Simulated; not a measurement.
# Straining TiRe

These are results of an electronic-structure code, DFT PBEsol, scalar-relativistic, plane waves, PAW, not measurements. Run with 420 eV cutoff, 16×16×16 k-mesh, Gaussian smearing of 0.10 eV, no spin polarisation.

The relaxed crystal:

```yaml
crystal:
  lattice:
    - [3.08344, 0.00000, 0.00000]
    - [0.00000, 3.08344, 0.00000]
    - [0.00000, 0.00000, 3.08344]
  atoms:
    - { symbol: Ti, position: [0.50000, 0.50000, 0.50000] }
    - { symbol: Re, position: [0.00000, 0.00000, 0.00000] }
```

Deformation: all cell vectors scaled alike, the atoms relaxed, all within the symmetry that the strain leaves. Energies are extrapolated to zero smearing.

Spin–orbit coupling is left out, which can shift energies with elements as heavy as these.

| strain (%) | ΔE (meV/atom) | a (Å) | b (Å) | c (Å) |
| --- | --- | --- | --- | --- |
| -6.0 | 438.3 | 2.898 | 2.898 | 2.898 |
| -4.0 | 181.6 | 2.960 | 2.960 | 2.960 |
| -2.0 | 42.1 | 3.022 | 3.022 | 3.022 |
| +0.0 | 0.0 | 3.083 | 3.083 | 3.083 |
| +2.0 | 38.4 | 3.145 | 3.145 | 3.145 |
| +4.0 | 143.5 | 3.207 | 3.207 | 3.207 |
| +6.0 | 303.5 | 3.268 | 3.268 | 3.268 |

Q: What stiffness (1/V) d²E/dε² at zero strain does a cubic fit over all points give?

A: A cubic fit gives (1/V) d²E/dε² = 2256 GPa at zero strain (nine times the bulk modulus at fixed shape).

Cost: 7 runs of about 0.45 core-minutes in all, on Arm Neoverse V2 (shared hosts).